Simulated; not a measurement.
Unnamed-code input:

Unnamed-code input:
```yaml
crystal:
  lattice:
    - [2.1043405685, 1.2149415937, 3.4343011419]
    - [-2.1043405685, 1.2149415937, 3.4343011419]
    - [0.0, -2.4298831874, 3.4343011419]
  atoms:
    - { symbol: Pb, position: [0.5, 0.5, 0.5] }
    - { symbol: S, position: [0.0, 0.0, 0.0] }
kpoints:
  mp_grid: { grid: [8, 8, 8] }
hamiltonian:
  xc: r2scan
  dispersion: d4
  pseudopotentials: { kind: paw }
scf:
  occupations: { method: gaussian, width: 0.01 }
relax:
  f_tol: 0.002
  max_steps: 60
  cell: { stress_tol: 0.008 }
output: { eigenvalues: true }
```

Output (shortened):

```
Relaxation: its limit of steps is 60 (relax.max_steps)
Pseudopotentials: kind: paw
Pseudopotential: Pb, paw, valence charge 14
Pseudopotential: S, paw, valence charge 6
Functional definition: r2SCAN
Crystal: 2 atoms, lattice volume = 52.682 Å³
Basis set: ecut = 500 eV, 1363 PW (Γ), exchange–correlation on 128×128×128 points (64 copies of the dense FFT grid, shifted against one another)
Bands: 14, of which v1, the nominal top of the filled ones, is band 10 counted from 1 (9 counted from 0)
Symmetry: 12 space group operations
Space group: R-3m (ITA 166), of the structure as read, at distance tolerance 3.7e-5 Å
k-points: 65 of 512
PAW frozen core: Pb, regenerated for the run's functional
PAW frozen core: S, regenerated for the run's functional
Initial wavefunctions: pseudopotential atomic-orbital guess
Eigensolver: davidson
Functional: x = r2scan, c = r2scan; τ floored in thin density (d = 2e-4 eV/Å³)
SCF iter   1: F=—  HF=-12828.256398 eV  |F-HF|=—  |Δ(HF+E_count)|=         —  Δρ=6.14e-3  dr2=1.37e-2  dr2_τ=2.98e-3  ethr=1.77e-3  ⟨swp⟩=6.4  Hψ=5738  notcnv=0
all-band conjugate gradients solve this SCF's bands
preconditioner: auto → none
SCF iter   2: F=—  HF=-12828.261971 eV  |F-HF|=—  |Δ(HF+E_count)|=   5.57e-3  Δρ=2.10e-3  dr2=1.91e-3  dr2_τ=1.00e-4  ethr=6.85e-5  ⟨swp⟩=2.2  Hψ=2353  notcnv=0
SCF iter   3: F=—  HF=-12828.262076 eV  |F-HF|=—  |Δ(HF+E_count)|=   1.04e-4  Δρ=7.87e-4  dr2=2.69e-4  dr2_τ=1.65e-5  ethr=9.56e-6  ⟨swp⟩=2.3  Hψ=1410  notcnv=0
SCF iter   4: F=—  HF=-12828.262048 eV  |F-HF|=—  |Δ(HF+E_count)|=   2.80e-5  Δρ=2.66e-4  dr2=5.30e-5  dr2_τ=5.12e-6  ethr=1.34e-6  ⟨swp⟩=2.3  Hψ=1595  notcnv=0
SCF iter   5: F=—  HF=-12828.262041 eV  |F-HF|=—  |Δ(HF+E_count)|=   6.26e-6  Δρ=5.95e-5  dr2=7.18e-7  dr2_τ=3.24e-8  ethr=2.65e-7  ⟨swp⟩=2.1  Hψ=1132  notcnv=0
SCF iter   6: F=-12828.262042 eV  HF=-12828.262042 eV  |F-HF|=3.59e-8  |Δ(HF+E_count)|=   5.38e-7  Δρ=8.85e-6  dr2=6.81e-8  dr2_τ=2.58e-9  ethr=5.00e-10  ⟨swp⟩=6.5  Hψ=4773  notcnv=0
SCF 1 converged in 6 iterations: F = -12828.262042 eV  dr2 = 6.81e-8
relax step   1: F+E_penalty+E_count = -12828.26204179 eV  Δ(F+E_penalty+E_count) = +0.000e0 eV  max|allowed force component| = 0.0 eV/Å  Δτ_max = 0.0000 Å  P = +0.007 GPa  Ω = 52.682 Å³  (6 SCF iters, dr2 threshold 1.00e-7 eV, accepted)
density extrapolation: transplant  |δρ|_rms = 2.078e-2 e/Å³  SAD shift = 2.639e-4 e/Å³
Crystal: 2 atoms, lattice volume = 52.692 Å³
Initial density: handed on by an earlier stage of this run
Initial wavefunctions: those handed on with the density
iter 1 solved again at ethr=2.22e-9 eV; its pass at ethr=3.10e-3 eV (dr2=4.45e-7 eV) is discarded
SCF iter   1: F=—  HF=-12828.262040 eV  |F-HF|=—  |Δ(HF+E_count)|=         —  Δρ=1.98e-5  dr2=3.02e-7  dr2_τ=1.18e-6  ethr=2.22e-9  ⟨swp⟩=3.6  Hψ=6904  notcnv=0
preconditioner: auto → none
SCF iter   2: F=—  HF=-12828.262043 eV  |F-HF|=—  |Δ(HF+E_count)|=   2.99e-6  Δρ=9.44e-6  dr2=9.32e-8  dr2_τ=6.76e-9  ethr=1.51e-9  ⟨swp⟩=2.0  Hψ=1558  notcnv=0
SCF iter   3: F=—  HF=-12828.262043 eV  |F-HF|=—  |Δ(HF+E_count)|=   1.13e-8  Δρ=3.87e-6  dr2=1.31e-8  dr2_τ=5.90e-10  ethr=4.66e-10  ⟨swp⟩=2.0  Hψ=1155  notcnv=0
SCF iter   4: F=—  HF=-12828.262043 eV  |F-HF|=—  |Δ(HF+E_count)|=   2.39e-9  Δρ=1.83e-6  dr2=1.91e-9  dr2_τ=3.16e-11  ethr=6.55e-11  ⟨swp⟩=2.1  Hψ=1396  notcnv=0
SCF iter   5: F=-12828.262043 eV  HF=-12828.262043 eV  |F-HF|=1.09e-10  |Δ(HF+E_count)|=  9.68e-10  Δρ=7.83e-7  dr2=3.13e-10  dr2_τ=5.95e-12  ethr=6.79e-12  ⟨swp⟩=4.1  Hψ=3149  notcnv=0
SCF 2 converged in 5 iterations: F = -12828.262043 eV  dr2 = 3.13e-10
relax step   2: F+E_penalty+E_count = -12828.26204266 eV  Δ(F+E_penalty+E_count) = -8.771e-7 eV  max|allowed force component| = 0.0 eV/Å  Δτ_max = 0.0000 Å  P = -0.005 GPa  Ω = 52.692 Å³  energy of the carried Pulay correction = -7.815e-7 eV  (5 SCF iters, dr2 threshold 1.36e-9 eV, accepted)
Crystal: 2 atoms, lattice volume = 52.692 Å³
Initial wavefunctions: pseudopotential atomic-orbital guess (no wavefunctions were taken with the density)
iter 1 solved again at ethr=1.96e-7 eV; its pass at ethr=3.10e-3 eV (dr2=3.92e-5 eV) is discarded
SCF iter   1: F=—  HF=-12828.262043 eV  |F-HF|=—  |Δ(HF+E_count)|=         —  Δρ=1.14e-6  dr2=5.78e-10  dr2_τ=6.54e-11  ethr=1.96e-7  ⟨swp⟩=3.7  Hψ=8651  notcnv=0
preconditioner: auto → none
SCF iter   2: F=—  HF=-12828.262044 eV  |F-HF|=—  |Δ(HF+E_count)|=   5.24e-7  Δρ=6.63e-7  dr2=2.01e-10  dr2_τ=2.95e-11  ethr=2.89e-12  ⟨swp⟩=3.3  Hψ=1887  notcnv=0
SCF iter   3: F=—  HF=-12828.262044 eV  |F-HF|=—  |Δ(HF+E_count)|=    0.00e0  Δρ=3.63e-7  dr2=3.01e-11  dr2_τ=2.77e-12  ethr=1.00e-12  ⟨swp⟩=2.0  Hψ=1071  notcnv=0
SCF iter   4: F=—  HF=-12828.262044 eV  |F-HF|=—  |Δ(HF+E_count)|=  4.00e-11  Δρ=1.22e-7  dr2=5.50e-12  dr2_τ=1.66e-12  ethr=1.51e-13 (applied; sched 1.00e-12)  ⟨swp⟩=2.0  Hψ=1547  notcnv=0
SCF iter   5: F=—  HF=-12828.262044 eV  |F-HF|=—  |Δ(HF+E_count)|=    0.00e0  Δρ=5.48e-8  dr2=1.21e-12  dr2_τ=2.67e-13  ethr=2.75e-14 (applied; sched 1.00e-12)  ⟨swp⟩=2.0  Hψ=1330  notcnv=0
SCF iter   6: F=-12828.262044 eV  HF=-12828.262044 eV  |F-HF|=3.64e-12  |Δ(HF+E_count)|=  5.46e-12  Δρ=2.24e-8  dr2=1.45e-13  dr2_τ=3.33e-14  ethr=1.00e-12  ⟨swp⟩=4.9  Hψ=2986  notcnv=0
SCF 3 converged in 6 iterations: F = -12828.262044 eV  dr2 = 1.45e-13
relax step   3: F+E_penalty+E_count = -12828.26204376 eV  Δ(F+E_penalty+E_count) = -1.092e-6 eV  max|allowed force component| = 0.0 eV/Å  Δτ_max = 0.0000 Å  P = -0.005 GPa  Ω = 52.692 Å³  stress off target by 6.18e-3 GPa  SCF on the basis re-selected at this cell (its energy is not comparable with the rows above)  (6 SCF iters)
basis re-selected at this cell: Δ(F+E_penalty+E_count) = -1.092e-6 eV, ΔP =  0.000 GPa vs the last step
the relaxation is at rest under the 12 symmetry operations that the run kept from its start: a minimum is not shown …
SCF converged after 6 iterations
Stability not checked (too_few_readings)
Free energy (F): -12828.262044 eV
Harris-Foulkes:  -12828.262044 eV  (|F-HF|=3.64e-12)
Internal energy: -12828.262044 eV  (E = F + TS)
E sigma→0 (E₀):  -12828.262044 eV
Fermi energy:    8.499730 eV
--- Per-component energies (eV) ---
  E_band       = -69.155447
  E_kinetic    = 392.745908
  E_local      = -1230.335505  (includes V_loc(G=0)·N_el)
  E_nonlocal   = 379.102586
  E_hartree    = 478.988262
  E_xc         = -300.764421
  E_vxc        = -240.191557  (∫ρ·V_xc dr)
  E_paw        = -11040.234576  (= ΣΔE_a)
  E_vpaw       = -343.349283  (= ΣTr[D̂ρ^β])
  E_aug_tail   = 0.000020  (compensation charges beyond the density's cutoff)
  E_vtau       = 14.895863  (kinetic-family band-sum trace: ∫τ·v_τ [+ j·A + Jᵃ·Aᵃ] dr)
  E_ewald      = -1508.359154
  E_disp       = -0.260898  (pairwise vdW)
  E_core_change = 0.855736  (= ΣΔE_core)
  E_smearing   =  0.000000  (= −TS)
  E_closure    = 0.000000  (closes the sum)
  Σ components = -12828.262044   (vs F -12828.262044, Δ=0.00e0)
  [band-id]    e_kinetic+e_local+e_nonlocal+2·e_hartree+e_vxc+e_vpaw+e_augmentation_tail+e_vtau = -69.155444   (vs E_band -69.155447, Δ=3.53e-6)
--- Forces (eV/Å), atoms counted from 1 ---
  atom   1  Pb     0.00000000     0.00000000     0.00000000
  atom   2  S      0.00000000     0.00000000     0.00000000
  max |Σ_I F_I| component: 0.0 eV/Å
--- Stress (GPa, compression-positive) ---
       -0.006183       0.000000       0.000000
        0.000000      -0.006183       0.000000
        0.000000       0.000000      -0.001980
  P = ⅓ Tr σ = -0.0048 GPa (-0.048 kbar)
  The stress holds the Pulay correction. Without it, at fixed plane waves, as pw.x and ABINIT print it: P = -0.0174 GPa
  The stress includes an estimate of the error left by incomplete SCF convergence (largest component  0.0000 GPa …
--- Band table (eV; the first three rows and the last of 65) ---
  k-point 0: bands = ["-9.3120", "-9.3120", "-9.3120", "-9.2908", "-9.2908", "-5.9502", "2.0654", "5.8879", "5.8879", "5.8887", "13.7021", "13.7023", "13.7023", "15.2987"]
  k-point 1: bands = ["-9.3113", "-9.3087", "-9.3087", "-9.2923", "-9.2923", "-5.8165", "1.5751", "5.9313", "5.9320", "6.2683", "12.4636", "12.8991", "12.8991", "15.2396"]
  k-point 2: bands = ["-9.3128", "-9.3127", "-9.3099", "-9.2841", "-9.2841", "-5.4474", "0.5499", "6.0531", "6.0536", "6.9972", "10.7984", "11.6563", "11.6565", "15.4279"]
  k-point 64: bands = ["-9.3268", "-9.3268", "-9.3087", "-9.2638", "-9.2638", "-4.7246", "-0.8681", "6.2841", "6.2841", "8.1751", "8.8236", "10.3738", "10.3738", "17.3242"]
  band table: 14 of 14 bands, residual norms ≤ 1.0e-3 eV
--- Relaxed structure (2 steps of the walk, 2 accepted, 1 SCFs on fresh bases) ---
  F+E_penalty+E_count = -12828.26204376 eV   max|allowed force component| = 0.0 eV/Å   (the final SCF, on the basis selected at the relaxed cell)
to start a new deck from the relaxed geometry:
  cell:  # Å, volume = 52.6918 Å³
    - [2.104121710315677, 1.2148152358584923, 3.4356636557632063]
    - [-2.104121710315677, 1.2148152358584923, 3.4356636557632063]
    - [1.2888150892418197e-19, -2.4296304717169845, 3.4356636557632063]
  atoms:
    - { symbol: Pb, position: [0.49999999999999994, 0.49999999999999994, 0.49999999999999994] }
    - { symbol: S, position: [0.0, 0.0, 0.0] }
```

Cost: roughly 13 core-seconds on shared cores.

Rock salt, started from a slightly rhombohedral cell. The r²SCAN+D4 relaxation kept the R-3m symmetry of its start (12 operations), and the relaxed cell is cubic (Fm-3m) only within a tolerance. Scalar-relativistic: spin–orbit coupling is off unless named, which matters more the heavier the elements.

Potentials: the later of the program's two PAW sets.

The unnamed code is a plane-wave DFT program.
